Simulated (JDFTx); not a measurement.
Ti(0001) slab cut from bulk Ti (space group P6_3/mmc, indices of the conventional cell, lattice of the Materials Project entry mp-46, not re-optimised): 5 atoms in 5 planes, a (1×1) cell of 7.46 Å² (|a| = 2.936, |b| = 2.936 Å), 9.1 Å between the outermost planes, cell height 28.3 Å, 8×8×1 k mesh, Fermi smearing 0.01 Ha, no spin polarisation.

Adsorbate: N on both faces at 1.00 monolayer, started hollow and relaxed in vacuum, keeping the symmetry of the start.

Method: PBE, GBRV ultrasoft potentials, plane waves to 20/100 Ha, in a modified build of JDFTx. The adsorption energy per N is [E(slab + 2 N) − E(slab)]/2 − (½ E(N2)), with the gas molecules relaxed at the same level and slab energies taken as (E + F)/2, the usual estimate of zero smearing. No zero-point energy or vibrational entropy is included. Both faces are alike, and the cell allows no reconstruction beyond its size.

Problem. Predict the adsorption energy and the geometry, and the change of the work function.

Solution. -2.29 eV. N sits 0.75 Å above the highest substrate atom, bound to 3 Ti at 1.85 Å. The work function goes from 4.35 to 6.15 eV. In linear PCM (GLSSA13), water, 1 M NaCl, at zero charge, the adsorption energy is -2.28 eV and the potential of zero charge moves from -0.55 to 1.47 V vs SHE (4.44 V convention).
